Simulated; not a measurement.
CdSe (rock salt, Fm-3m), the unnamed program at the PBEsol level (PAW), all energies at zero smearing, with the estimated change up to a 700 eV cutoff added, with one set of potentials and settings (totals compare only within such a set). Cell of 2 atoms (1 Se, 1 Cd): -13609.227 eV.

```tsv
element	reference phase	E (eV/atom)
Se	P3_121, 3 atoms in the cell	-5424.2079
Cd	P6_3/mmc, 2 atoms in the cell	-8184.0667
```

Formation energy per atom, worked out: (-13609.227 − 1×(-5424.2079) − 1×(-8184.0667))/2 = -0.476 eV/atom (-46 kJ per mol of atoms), at 0 K, without zero-point energy or fitted corrections.

This is a known high-pressure phase of the composition, computed here at zero pressure and temperature. The cell was relaxed with PBEsol under the symmetry of its start; of distortions, only those at the zone centre were tested. The references are the lowest solids computed at this level, not always the standard phases.

Potentials: the later of the program's two PAW sets.
